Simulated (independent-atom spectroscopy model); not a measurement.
# X-ray reflectivity of NbN / MgO

Simulated: specular X-ray reflectivity by Parratt recursion with Névot-Croce roughness and Henke factors; no beam divergence or background; θ is the grazing angle of incidence, not 2θ. Photon energy 8047.8 eV; layers from the top.

```csv
layer,density (g/cm³),thickness (nm),roughness of its top (nm)
NbN,7.97,4.9,0.99
MgO,3.58,substrate,0.91
```

(θ (°), log₁₀ R): (0.100, -0.01), (0.150, -0.02), (0.200, -0.03), (0.250, -0.05), (0.300, -0.29), (0.350, -0.52), (0.400, -0.72), (0.450, -0.92), (0.500, -1.13), (0.550, -1.35), (0.600, -1.59), (0.650, -1.84), (0.700, -2.12), (0.750, -2.42), (0.800, -2.76), (0.850, -3.14), (0.900, -3.59), (0.950, -4.07), (1.000, -4.35), (1.050, -4.29), (1.100, -4.18), (1.150, -4.13), (1.200, -4.14), (1.250, -4.19), (1.300, -4.29), (1.350, -4.41), (1.400, -4.57), (1.450, -4.76), (1.500, -4.97), (1.550, -5.22), (1.600, -5.51), (1.650, -5.84), (1.700, -6.24), (1.750, -6.75), (1.800, -7.47), (1.850, -8.48), (1.900, -7.88), (1.950, -7.54), (2.000, -7.42), (2.050, -7.42), (2.100, -7.47), (2.150, -7.58), (2.200, -7.73), (2.250, -7.91), (2.300, -8.12), (2.350, -8.36), (2.400, -8.63), (2.450, -8.93)

The reflectivity stays below one half from 0.35° on. Away from its ends the grid shows 2 minima deeper than 0.02 in log₁₀ R, and log₁₀ R is -8.9 at 2.45°.
